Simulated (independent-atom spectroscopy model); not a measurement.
Simulated for a thin specimen: atoms × partial cross section (first Born approximation, Dirac-Hartree-Slater continuum), single scattering, no white lines or giant resonances. Listed are K, p, d and f edges from 35 to 3200 eV; where a pair is split by more than 0.35 of the window only the lower edge is given, and overlap of windows is ignored. Conditions: 300 keV beam, collection semi-angle 20 mrad, window 50 eV.

Task: Every element of the compound shows at least one peak. Which elements are present, and in what ratio?

```
edge (eV)  relative intensity
       37               100.0
      295                59.3
      512                 7.5
      685                 7.4
     1071                0.45
```

In this model the signal per atom, relative to the largest, is 1.00 for the peak at 37, 0.297 for the peak at 295, 0.0123 for the peak at 685, 0.00446 for the peak at 1071.

Result: K₂NaVF₆. Assignments: 37 V M2,3, 295 K L2,3, 512 V L2,3, 685 F K, 1071 Na K. Intensity over signal per atom gives V 100.0/1.00 ≈ 100, K 59.3/0.297 ≈ 200, F 7.4/0.0123 ≈ 600, Na 0.45/0.00446 ≈ 100, in the ratio 1 : 2 : 6 : 1.
